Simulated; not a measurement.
**How settings move the G0W0 gap of Mg2SO (ordering on rocksalt)**

Mg2SO as one 4-atom ordering (P4/mmm) on the rocksalt lattice, relaxed with r2SCAN; one-shot G0W0 without spin-orbit coupling. All values are calculated for a non-magnetic cell, which may be hypothetical.

```yaml
crystal:
  lattice:
    - [3.40839, 0.00000, 0.00000]
    - [0.00000, 3.40839, 0.00000]
    - [0.00000, 0.00000, 4.76112]
  atoms:
    - { symbol: O, position: [0.00000, 0.00000, 0.00000] }
    - { symbol: Mg, position: [0.00000, 0.00000, 0.50000] }
    - { symbol: S, position: [0.50000, 0.50000, 0.50000] }
    - { symbol: Mg, position: [0.50000, 0.50000, 0.00000] }
```

Gaps are read over the mesh points alone. G0W0 here is at a finite number of bands, screening cutoff and k mesh, not at the basis limit.
```csv
start,potentials,frequency model,mesh,empty bands,screening cutoff (eV),Kohn-Sham gap (eV),G0W0 gap (eV),rough cost
PBE,PAW,contour deformation,4×4×4,89,80,3.18,4.45,29 core-seconds
PBE,PAW,contour deformation,4×4×4,208,140,3.18,4.63,100 core-seconds
PBE,PAW,contour deformation,4×4×4,382,210,3.18,4.74,5 core-minutes
HSE06,PAW,contour deformation,4×4×4,208,140,4.52,5.34,3 core-minutes
LDA,PAW,contour deformation,4×4×4,208,140,3.03,4.64,90 core-seconds
r2SCAN,PAW,contour deformation,4×4×4,208,140,3.97,5.05,110 core-seconds
PBE,PAW,Godby-Needs pole,4×4×4,208,140,3.18,4.58,110 core-seconds
PBE,PAW,contour deformation,6×6×4,89,80,3.19,4.46,100 core-seconds
PBE,norm-conserving,contour deformation,4×4×4,208,140,3.18,4.61,4 core-minutes
```

The quasiparticle gap on this mesh is 4.74 eV (direct at Γ), against 3.18 eV from PBE: +1.56 eV. Renormalisation factors Z lie between 0.73 and 0.82.

Raising bands and cutoff together moves the gap by +0.18 eV (80 to 140 eV), then +0.11 eV (140 to 210 eV); the last step is still large, so the basis limit isn't reached. Starting from HSE06 (4.52 eV against PBE's 3.18 eV) gives 5.34 eV, +0.71 eV from G0W0@PBE at the same screening cutoff. Starting from LDA (3.03 eV against PBE's 3.18 eV) gives 4.64 eV, +0.01 eV from G0W0@PBE at the same screening cutoff. Starting from r2SCAN (3.97 eV against PBE's 3.18 eV) gives 5.05 eV, +0.42 eV from G0W0@PBE at the same screening cutoff. The Godby-Needs plasmon pole differs from contour deformation by -0.05 eV. A 6×6×4 mesh in place of 4×4×4 changes the opening over PBE by +0.01 eV (the gap on the mesh by +0.01 eV). Norm-conserving potentials (wave cutoff 1240 eV against 420 eV) shift the quasiparticle gap by -0.02 eV and the PBE gap by 0.00 eV. r2SCAN runs take a wave cutoff of 500 eV.

Hardware used for the timed runs behind this: 2 threads of Intel Xeon Platinum 8223CL (Skylake/Cascade Lake). The hosts were shared with other jobs. The program was a development build.
